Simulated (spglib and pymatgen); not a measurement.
# TaS₂ in R3m

Space group R3m, hexagonal axes (No. 160); a = b = 3.338 Å, c = 18.985 Å, α = β = 90.00°, γ = 120.00°

| atom | site | symmetry | x | y | z |
|---|---|---|---|---|---|
| Ta | 3a | 3m | 0.0000 | 0.0000 | 0.8333 |
| S | 3a | 3m | 0.0000 | 0.0000 | 0.4182 |
| S | 3a | 3m | 0.0000 | 0.0000 | 0.5816 |

The cell is strained by -3 % along [100]; perpendicular directions and fractional coordinates are kept.

Problem. Which space group has the crystal after this change?

Solution. Monoclinic, point group m (order 2, from 6), Pearson symbol mS6. Sites in one of the equivalent settings:

Space group Cm (No. 8); a = 5.7809 Å, b = 3.2375 Å, c = 6.6153 Å, α = γ = 90.00°, β = 106.94°

```
atom  site  symmetry       x       y       z
----  ----  --------  ------  ------  ------
Ta      2a         m  0.3333  0.5000  0.4998
S       2a         m  0.4182  0.0000  0.2546
S       2a         m  0.0816  0.5000  0.7447
```

Coordinates from mp-10014 of the Materials Project (computed, not measured). By spglib and pymatgen, symprec 0.01 Å.
